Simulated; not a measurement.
Input file for the program:

Input:
```yaml
crystal:
  lattice:
    - [-2.2875789252, 2.2875789252, 2.2875789252]
    - [2.2875789252, -2.2875789252, 2.2875789252]
    - [2.2875789252, 2.2875789252, -2.2875789252]
  atoms:
    - { symbol: Sr, position: [0.0, 0.0, 0.0] }
kpoints:
  mp_grid: { grid: [13, 13, 13] }
basis: { xc_grid: 2 }
hamiltonian:
  xc: lda
  pseudopotentials: { paw: { folder: ./paw }, kind: paw }
scf:
  occupations: { method: gaussian, width: 0.1 }
relax:
  f_tol: 0.002
  max_steps: 60
  cell: { stress_tol: 0.004 }
output: { eigenvalues: true }
```

Output (shortened):

```
Pseudopotential: Sr, paw, valence charge 10
Functional definition: SPW92
Crystal: 1 atoms, lattice volume = 47.884 Å³
Basis set: ecut = 420 eV, 959 PW (Γ), exchange–correlation on 54×54×54 points (8 copies of the dense FFT grid, shifted against one another)
Bands: 9, of which v1, the nominal top of the filled ones, is band 5 counted from 1 (4 counted from 0)
Symmetry: 48 space group operations
Space group: Im-3m (ITA 229), of the structure as read, at distance tolerance 3.6e-5 Å
k-points: 84 of 2197
SCF iter   1: F=—  HF=-3444.335070 eV  |F-HF|=—  |Δ(HF+E_count)|=         —  Δρ=3.24e-3  dr2=5.14e-3  ethr=3.10e-3  ⟨swp⟩=7.6  Hψ=7009  notcnv=0
preconditioner: auto → Kerker (q_TF=auto, 2.101 Å⁻¹)
SCF iter   2: F=—  HF=-3444.336771 eV  |F-HF|=—  |Δ(HF+E_count)|=   1.70e-3  Δρ=2.17e-3  dr2=2.50e-3  ethr=5.14e-5  ⟨swp⟩=2.3  Hψ=1725  notcnv=0
SCF iter   3: F=—  HF=-3444.337655 eV  |F-HF|=—  |Δ(HF+E_count)|=   8.84e-4  Δρ=4.01e-4  dr2=1.05e-4  ethr=2.50e-5  ⟨swp⟩=1.0  Hψ=756  notcnv=0
SCF iter   4: F=—  HF=-3444.337660 eV  |F-HF|=—  |Δ(HF+E_count)|=   4.72e-6  Δρ=7.74e-5  dr2=3.38e-6  ethr=1.05e-6  ⟨swp⟩=1.3  Hψ=813  notcnv=0
SCF iter   5: F=—  HF=-3444.337659 eV  |F-HF|=—  |Δ(HF+E_count)|=   1.28e-6  Δρ=1.72e-5  dr2=1.85e-7  ethr=3.38e-8  ⟨swp⟩=2.2  Hψ=1044  notcnv=0
SCF iter   6: F=-3444.337659 eV  HF=-3444.337659 eV  |F-HF|=4.93e-10  |Δ(HF+E_count)|=   3.03e-8  Δρ=5.83e-6  dr2=8.64e-9  ethr=1.00e-9  ⟨swp⟩=7.0  Hψ=4276  notcnv=0
SCF 1 converged in 6 iterations: F = -3444.337659 eV  dr2 = 8.64e-9
relax step   1: F+E_penalty+E_count = -3444.33765859 eV  Δ(F+E_penalty+E_count) = +0.000e0 eV  max|allowed force component| = 0.000e0 eV/Å  Δτ_max = 0.0000 Å  P = -0.034 GPa  Ω = 47.884 Å³  (6 SCF iters, dr2 threshold 1.00e-7 eV, accepted)
Crystal: 1 atoms, lattice volume = 47.842 Å³
iter 1 solved again at ethr=3.57e-10 eV; its pass at ethr=3.10e-3 eV (dr2=3.57e-8 eV) is discarded
SCF iter   1: F=—  HF=-3444.337666 eV  |F-HF|=—  |Δ(HF+E_count)|=         —  Δρ=7.30e-6  dr2=1.81e-8  ethr=3.57e-10  ⟨swp⟩=3.0  Hψ=7559  notcnv=0
preconditioner: auto → Kerker (q_TF=auto, 2.102 Å⁻¹)
SCF iter   2: F=—  HF=-3444.337666 eV  |F-HF|=—  |Δ(HF+E_count)|=   5.17e-9  Δρ=4.05e-6  dr2=5.88e-9  ethr=1.81e-10  ⟨swp⟩=1.0  Hψ=756  notcnv=0
SCF iter   3: F=-3444.337666 eV  HF=-3444.337666 eV  |F-HF|=3.05e-11  |Δ(HF+E_count)|=   2.21e-9  Δρ=5.01e-7  dr2=1.43e-10  ethr=2.86e-11  ⟨swp⟩=5.0  Hψ=2545  notcnv=0
SCF 2 converged in 3 iterations: F = -3444.337666 eV  dr2 = 1.43e-10
relax step   2: F+E_penalty+E_count = -3444.33766646 eV  Δ(F+E_penalty+E_count) = -7.863e-6 eV  max|allowed force component| = 0.000e0 eV/Å  Δτ_max = 0.0000 Å  P = -0.021 GPa  Ω = 47.842 Å³  energy of the carried Pulay correction = +6.080e-7 eV  (3 SCF iters, …
Crystal: 1 atoms, lattice volume = 47.770 Å³
iter 1 solved again at ethr=8.14e-10 eV; its pass at ethr=3.10e-3 eV (dr2=8.14e-8 eV) is discarded
SCF iter   1: F=—  HF=-3444.337672 eV  |F-HF|=—  |Δ(HF+E_count)|=         —  Δρ=1.40e-5  dr2=6.94e-8  ethr=8.14e-10  ⟨swp⟩=3.0  Hψ=7567  notcnv=0
preconditioner: auto → Kerker (q_TF=auto, 2.102 Å⁻¹)
SCF iter   2: F=—  HF=-3444.337672 eV  |F-HF|=—  |Δ(HF+E_count)|=   2.28e-9  Δρ=7.85e-6  dr2=2.21e-8  ethr=6.94e-10  ⟨swp⟩=1.0  Hψ=756  notcnv=0
SCF iter   3: F=-3444.337672 eV  HF=-3444.337672 eV  |F-HF|=4.25e-10  |Δ(HF+E_count)|=   3.11e-9  Δρ=1.15e-6  dr2=5.56e-10  ethr=1.13e-11  ⟨swp⟩=3.8  Hψ=3262  notcnv=0
SCF 3 converged in 3 iterations: F = -3444.337672 eV  dr2 = 5.56e-10
relax step   3: F+E_penalty+E_count = -3444.33767225 eV  Δ(F+E_penalty+E_count) = -5.794e-6 eV  max|allowed force component| = 0.000e0 eV/Å  Δτ_max = 0.0000 Å  P = +0.000 GPa  Ω = 47.770 Å³  energy of the carried Pulay correction = +1.641e-6 eV  (3 SCF iters, …
Crystal: 1 atoms, lattice volume = 47.770 Å³
iter 1 solved again at ethr=8.44e-8 eV; its pass at ethr=3.10e-3 eV (dr2=8.44e-6 eV) is discarded
SCF iter   1: F=—  HF=-3444.337668 eV  |F-HF|=—  |Δ(HF+E_count)|=         —  Δρ=1.85e-6  dr2=6.96e-10  ethr=8.44e-8  ⟨swp⟩=4.5  Hψ=10051  notcnv=0
preconditioner: auto → Kerker (q_TF=auto, 2.102 Å⁻¹)
SCF iter   2: F=—  HF=-3444.337671 eV  |F-HF|=—  |Δ(HF+E_count)|=   2.92e-6  Δρ=8.20e-7  dr2=2.73e-10  ethr=6.96e-12  ⟨swp⟩=3.6  Hψ=1637  notcnv=0
SCF iter   3: F=—  HF=-3444.337671 eV  |F-HF|=—  |Δ(HF+E_count)|=  1.83e-10  Δρ=3.22e-7  dr2=3.95e-11  ethr=2.73e-12  ⟨swp⟩=1.1  Hψ=766  notcnv=0
SCF iter   4: F=—  HF=-3444.337671 eV  |F-HF|=—  |Δ(HF+E_count)|=  2.27e-11  Δρ=6.26e-8  dr2=8.15e-13  ethr=3.95e-13 (applied; sched 1.00e-12)  ⟨swp⟩=1.4  Hψ=795  notcnv=0
SCF iter   5: F=-3444.337671 eV  HF=-3444.337671 eV  |F-HF|=1.36e-12  |Δ(HF+E_count)|=  9.09e-13  Δρ=1.22e-8  dr2=7.78e-14  ethr=1.00e-12  ⟨swp⟩=6.9  Hψ=3990  notcnv=0
SCF 4 converged in 5 iterations: F = -3444.337671 eV  dr2 = 7.78e-14
relax step   4: F+E_penalty+E_count = -3444.33767067 eV  Δ(F+E_penalty+E_count) = +1.578e-6 eV  max|allowed force component| = 0.000e0 eV/Å  Δτ_max = 0.0000 Å  P =  0.000 GPa  Ω = 47.770 Å³  stress off target by 4.23e-6 GPa  SCF on the basis re-selected at …
basis re-selected at this cell: Δ(F+E_penalty+E_count) = +1.578e-6 eV, ΔP =  0.000 GPa vs the last step
SCF converged after 5 iterations
Stability not checked: this state was not tested for a lower state beside it, because too few of the mixer's solves of this state at the end of the SCF gave a …
Free energy (F): -3444.337671 eV
Harris-Foulkes:  -3444.337671 eV  (|F-HF|=1.36e-12)
Internal energy: -3444.333342 eV  (E = F + TS)
E sigma→0 (E₀):  -3444.335506 eV
Entropy (-TS):   -0.004329 eV (-4.329 meV/atom)
Fermi energy:    5.854337 eV
--- Per-component energies (eV) ---
  E_band       = -125.546523
  E_kinetic    = 230.424900
  E_local      = -754.839821  (includes V_loc(G=0)·N_el)
  E_nonlocal   = 238.052414
  E_hartree    = 179.451268
  E_xc         = -171.813578
  E_vxc        = -153.278666  (∫ρ·V_xc dr)
  E_paw        = -2592.750281  (= ΣΔE_a)
  E_vpaw       = -44.807872  (= ΣTr[D̂ρ^β])
  E_aug_tail   = -0.000018  (compensation charges beyond the density's cutoff)
  E_ewald      = -573.152361
  E_core_change = 0.294135  (= ΣΔE_core)
  E_smearing   = -0.004329  (= −TS)
  E_closure    = 0.000000  (closes the sum)
  Σ components = -3444.337671   (vs F -3444.337671, Δ=0.00e0)
  [band-id]    e_kinetic+e_local+e_nonlocal+2·e_hartree+e_vxc+e_vpaw+e_augmentation_tail = -125.546528   (vs E_band -125.546523, Δ=-4.81e-6)
--- Forces (eV/Å), atoms counted from 1 ---
  atom   1  Sr     0.00000000     0.00000000     0.00000000
  max |Σ_I F_I| component: 0.0 eV/Å
--- Stress (GPa, compression-positive) ---
       -0.000004       0.000000       0.000000
        0.000000      -0.000004       0.000000
        0.000000       0.000000      -0.000004
  P = ⅓ Tr σ =  0.0000 GPa ( 0.000 kbar)
--- Band table (eV; the first three rows and the last of 84) ---
  k-point 0: bands = ["-30.3542", "-12.2209", "-12.2209", "-12.2209", "2.0393", "8.3511", "8.3511", "8.3511", "9.8874"]
  k-point 1: bands = ["-30.3525", "-12.2408", "-12.2272", "-12.2210", "2.1563", "8.2471", "8.2843", "8.4658", "9.7241"]
  k-point 2: bands = ["-30.3478", "-12.2953", "-12.2445", "-12.2212", "2.4950", "7.9874", "7.9999", "8.8058", "9.5331"]
  k-point 83: bands = ["-30.3025", "-12.4531", "-12.4496", "-12.4496", "5.5794", "5.6037", "9.8660", "9.8660", "9.9134"]
--- Relaxed structure (3 steps of the walk, 3 accepted, 1 SCFs on fresh bases) ---
  F+E_penalty+E_count = -3444.33767067 eV   max|allowed force component| = 0.000e0 eV/Å   (the final SCF, on the basis selected at the relaxed cell)
  cell:  # Å, volume = 47.7700 Å³
    - [-2.285765315454898, 2.285765315454898, 2.285765315454898]
    - [2.285765315454898, -2.285765315454898, 2.285765315454898]
    - [2.285765315454898, 2.285765315454898, -2.285765315454898]
  atoms:
    - { symbol: Sr, position: [0.0, 0.0, 0.0] }
```

Cost: very roughly 18 core-seconds on shared cores.

This is a known high-temperature phase of the composition, computed here at zero pressure and temperature. The cell was relaxed with LDA under the symmetry of its start; its stability against distortions is not shown here. Scalar-relativistic: spin–orbit coupling is off unless named, which matters more the heavier the elements.

Potentials: the earlier of the program's two PAW sets. The files were generated under PBE; for other functionals the program regenerates the frozen cores, and for LDA and PBEsol the local potential too.

The program is a plane-wave DFT code.
